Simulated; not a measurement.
### Question
Si in space group Ia-3 (No. 206; Si on 16c) is relaxed with plane-wave PAW PBEsol. What lattice parameters of the conventional cell result?

### Answer
a = 6.603 Å.

### Question
Give the free coordinates with the occupied sites.

### Answer
In one choice of origin and axes:

```tsv
atom	site	symmetry	x	y	z
Si	16c	.3.	0.1022	0.1022	0.1022
```

### Question
Is it a metal or does it have a gap at this level?

### Answer
No gap at this level.

The workflow started from an entry of the Crystallography Open Database (COD), which files this formula under 3 space groups. It is not the phase usual at ambient conditions (space group No. 227). The cell was relaxed with PBEsol under the symmetry of its start; its stability against distortions is not shown here.

Potentials: the earlier of the program's two PAW sets. The files were generated under PBE; for other functionals the program regenerates the frozen cores, and for LDA and PBEsol the local potential too.
